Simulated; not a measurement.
Consider the following.

FeAgO$_{2}$:
```
CELL_PARAMETERS angstrom
      2.81299     0.00000     0.00000
     -1.40650     2.43612     0.00000
      0.00000     0.00000    12.59224
ATOMIC_POSITIONS crystal
  Fe 0.00000 0.00000 0.50000
  Fe 0.00000 0.00000 0.00000
  Ag 0.66667 0.33333 0.75000
  Ag 0.33333 0.66667 0.25000
  O  0.33333 0.66667 0.42114
  O  0.66667 0.33333 0.57886
  O  0.66667 0.33333 0.92114
  O  0.33333 0.66667 0.07886
```
The run is spin-polarised.

This is the PBEsol-relaxed structure.

All from PBEsol (plane waves, PAW), unless another level is named. Predict the magnetic order.

ferromagnetic.

And the Bader charges?

Fe +1.48, Ag +0.41, O -0.95 e.

Space group P6_3/mmc. The first step of the workflow began from a Materials Project structure, measured or hypothetical; the Crystallography Open Database files this formula in space group No. 194, but the cells were not matched. Its standing as an ambient phase is unchecked. Symmetry was held in the PBEsol relaxation; whether a distortion lowers the energy is not shown. Spin order of the final state: ferromagnetic, chosen from 4 collinear starts compared on coarse meshes (ties went to the first, and starts can fall back to one state), not a proven ground state. No Hubbard U is applied. Fe is low-spin in this run (Bader moment 1.06 μB), and the structure, order and charges belong to that state; real AgFeO$_{2}$ has high-spin Fe$^{3+}$ and orders antiferromagnetically.

Potentials: the later of the program's two PAW sets.
